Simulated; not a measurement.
A run. Input:

Input:
```yaml
crystal:
  lattice:
    - [4.0033144673, 2.2071506841, 0.0]
    - [-4.0033144673, 2.2071506841, 0.0]
    - [-0.1067902161, 0.0, 5.2881978232]
  atoms:
    - { symbol: Te, position: [0.2433362886, 0.2433362886, 0.5] }
    - { symbol: Se, position: [0.76873579, 0.9879279214, 0.8410700758] }
    - { symbol: Se, position: [0.9879279214, 0.76873579, 0.1589299242] }
kpoints:
  mp_grid: { grid: [7, 7, 5] }
hamiltonian:
  xc: r2scan
  pseudopotentials: { paw: { folder: ./paw }, kind: paw }
scf:
  occupations: { method: gaussian, width: 0.01 }
relax:
  f_tol: 0.01
  max_steps: 60
  cell: { stress_tol: 0.008 }
output: { eigenvalues: true }
```

Output (shortened):

```
Pseudopotential: Te, paw, valence charge 16
Pseudopotential: Se, paw, valence charge 16
Functional definition: r2SCAN
Crystal: 3 atoms, lattice volume = 93.452 Å³
Basis set: ecut = 500 eV, 2377 PW (Γ), exchange–correlation on 144×144×160 points (64 copies of the dense FFT grid, shifted against one another)
Bands: 29, of which v1, the nominal top of the filled ones, is band 24 counted from 1 (23 counted from 0)
Symmetry: 2 space group operations
Space group: C2 (ITA 5), of the structure as read, at distance tolerance 4.5e-5 Å
k-points: 72 of 245 (time reversal used)
SCF 1 converged in 8 iterations: F = -17951.215100 eV  dr2 = 2.05e-8
relax step   1: F+E_penalty+E_count = -17951.21509974 eV  Δ(F+E_penalty+E_count) = +0.000e0 eV  max|allowed force component| = 3.596e-3 eV/Å  Δτ_max = 0.0000 Å  P = -0.005 GPa  Ω = 93.452 Å³  (8 SCF iters, dr2 threshold 1.00e-7 eV, accepted)
Crystal: 3 atoms, lattice volume = 93.397 Å³
Basis set: ecut = 500 eV, 2373 PW (Γ), exchange–correlation on 144×144×160 points (64 copies of the dense FFT grid, shifted against one another)
SCF 2 converged in 6 iterations: F = -17951.215109 eV  dr2 = 1.65e-10
relax step   2: F+E_penalty+E_count = -17951.21510914 eV  Δ(F+E_penalty+E_count) = -9.402e-6 eV  max|allowed force component| = 3.688e-3 eV/Å  Δτ_max = 0.0010 Å  P = +0.005 GPa  Ω = 93.397 Å³  energy of the carried Pulay correction = +3.627e-6 eV  (6 SCF …
Crystal: 3 atoms, lattice volume = 93.366 Å³
Basis set: ecut = 500 eV, 2369 PW (Γ), exchange–correlation on 144×144×160 points (64 copies of the dense FFT grid, shifted against one another)
SCF 3 converged in 5 iterations: F = -17951.215115 eV  dr2 = 2.41e-10
relax step   3: F+E_penalty+E_count = -17951.21511500 eV  Δ(F+E_penalty+E_count) = -5.861e-6 eV  max|allowed force component| = 2.462e-3 eV/Å  Δτ_max = 0.0007 Å  P = -0.004 GPa  Ω = 93.366 Å³  energy of the carried Pulay correction = +5.654e-6 eV  (5 SCF …
Crystal: 3 atoms, lattice volume = 93.340 Å³
SCF 4 converged in 4 iterations: F = -17951.215119 eV  dr2 = 5.27e-10
relax step   4: F+E_penalty+E_count = -17951.21511899 eV  Δ(F+E_penalty+E_count) = -3.991e-6 eV  max|allowed force component| = 9.970e-4 eV/Å  Δτ_max = 0.0002 Å  P =  0.000 GPa  Ω = 93.340 Å³  energy of the carried Pulay correction = +7.424e-6 eV  (4 SCF …
Crystal: 3 atoms, lattice volume = 93.318 Å³
SCF 5 converged in 6 iterations: F = -17951.215122 eV  dr2 = 2.00e-11
relax step   5: F+E_penalty+E_count = -17951.21512180 eV  Δ(F+E_penalty+E_count) = -2.807e-6 eV  max|allowed force component| = 2.250e-4 eV/Å  Δτ_max = 0.0002 Å  P = -0.002 GPa  Ω = 93.318 Å³  energy of the carried Pulay correction = +9.025e-6 eV  (6 SCF …
Crystal: 3 atoms, lattice volume = 93.318 Å³
SCF 6 converged in 6 iterations: F = -17951.215113 eV  dr2 = 2.29e-13
relax step   6: F+E_penalty+E_count = -17951.21511263 eV  Δ(F+E_penalty+E_count) = +9.175e-6 eV  max|allowed force component| = 2.225e-4 eV/Å  Δτ_max = 0.0000 Å  P = -0.002 GPa  Ω = 93.318 Å³  stress off target by 5.83e-3 GPa  SCF on the basis re-selected at …
SCF converged after 6 iterations
Free energy (F): -17951.215113 eV
Harris-Foulkes:  -17951.215113 eV  (|F-HF|=7.28e-12)
Internal energy: -17951.215113 eV  (E = F + TS)
E sigma→0 (E₀):  -17951.215113 eV
Fermi energy:    6.908739 eV
--- Per-component energies (eV) ---
  E_band       = -1162.260840
  E_kinetic    = 390.124214
  E_local      = -7473.109881  (includes V_loc(G=0)·N_el)
  E_nonlocal   = -642.722325
  E_hartree    = 3826.944019
  E_xc         = -273.456556
  E_vxc        = -301.204173  (∫ρ·V_xc dr)
  E_paw        = -8977.473917  (= ΣΔE_a)
  E_vpaw       = -805.710536  (= ΣTr[D̂ρ^β])
  E_aug_tail   = 0.000006  (compensation charges beyond the density's cutoff)
  E_vtau       = 16.473836  (kinetic-family band-sum trace: ∫τ·v_τ [+ j·A + Jᵃ·Aᵃ] dr)
  E_ewald      = -4798.276025
  E_core_change = -3.244646  (= ΣΔE_core)
  E_smearing   =  0.000000  (= −TS)
  E_closure    = 0.000000  (closes the sum)
  Σ components = -17951.215113   (vs F -17951.215113, Δ=0.00e0)
--- Forces (eV/Å), atoms counted from 1 ---
  atom   1  Te     0.00000000    -0.00022223     0.00000000
  atom   2  Se     0.00020814     0.00011156    -0.00016568
  atom   3  Se    -0.00020814     0.00011156     0.00016568
  max |Σ_I F_I| component: 8.89e-7 eV/Å
--- Stress (GPa, compression-positive) ---
       -0.002224       0.000000       0.003146
        0.000000       0.000316       0.000000
        0.003146       0.000000      -0.003092
  P = ⅓ Tr σ = -0.0017 GPa (-0.017 kbar)
--- Band table (eV; the first three rows and the last of 72) ---
  k-point 0: bands = ["-42.6856", "-42.6502", "-42.6451", "-42.6244", "-42.4911", "-42.4861", "-42.4289", "-42.4270", "-42.3986", "-42.3882", "-31.7288", "-31.7165", "-31.4951", "-31.4545", "-31.3960", "-9.2001", "-5.7304", "-4.3342", "2.5322", "2.7499", …
  k-point 1: bands = ["-42.6856", "-42.6502", "-42.6451", "-42.6244", "-42.4911", "-42.4861", "-42.4288", "-42.4270", "-42.3986", "-42.3882", "-31.7288", "-31.7165", "-31.4951", "-31.4545", "-31.3960", "-9.0530", "-6.4206", "-3.6527", "2.1919", "2.8512", …
  k-point 2: bands = ["-42.6856", "-42.6502", "-42.6451", "-42.6244", "-42.4911", "-42.4861", "-42.4288", "-42.4270", "-42.3986", "-42.3882", "-31.7289", "-31.7164", "-31.4951", "-31.4545", "-31.3960", "-8.7000", "-7.2689", "-2.9002", "1.7605", "3.0187", …
  k-point 71: bands = ["-42.6854", "-42.6502", "-42.6451", "-42.6245", "-42.4911", "-42.4861", "-42.4290", "-42.4268", "-42.3993", "-42.3875", "-31.7288", "-31.7165", "-31.4949", "-31.4540", "-31.3960", "-8.6659", "-6.4423", "-4.0283", "1.2577", "1.7095", …
--- Relaxed structure (5 steps of the walk, 5 accepted, 1 SCFs on fresh bases) ---
  F+E_penalty+E_count = -17951.21511263 eV   max|allowed force component| = 2.225e-4 eV/Å   (the final SCF, on the basis selected at the relaxed cell)
  cell:  # Å, volume = 93.3185 Å³
    - [3.9968466293896756, 2.2063710960846787, -0.00021464281050588522]
    - [-3.9968466293896756, 2.2063710960846787, 0.00021464281050588555]
    - [-0.10690121708150399, 4.1055723957666355e-19, 5.291052376288709]
  atoms:
    - { symbol: Te, position: [0.24328566118944656, 0.24328566118944656, 0.4999999999999999] }
    - { symbol: Se, position: [0.7685618706601878, 0.9881524681503657, 0.8409927303019779] }
    - { symbol: Se, position: [0.9881524681503657, 0.7685618706601878, 0.1590072696980221] }
```

Cost: roughly 7 core-minutes on shared cores.

The first step of the workflow began from a Materials Project structure, measured or hypothetical; the Crystallography Open Database copy checked does not list it. Whether it is the stable phase at ambient conditions was not checked. The r²SCAN relaxation kept the symmetry of its start; its stability against distortions is not shown here. A crystal of weakly bound chains computed without a dispersion correction: the cell and the soft elastic constants depend strongly on that. Spin–orbit coupling is left out wherever it is not named.

Potentials: the earlier of the program's two PAW sets. The files were generated under PBE; for other functionals the program regenerates the frozen cores, and for LDA and PBEsol the local potential too.

The program is a plane-wave DFT code.
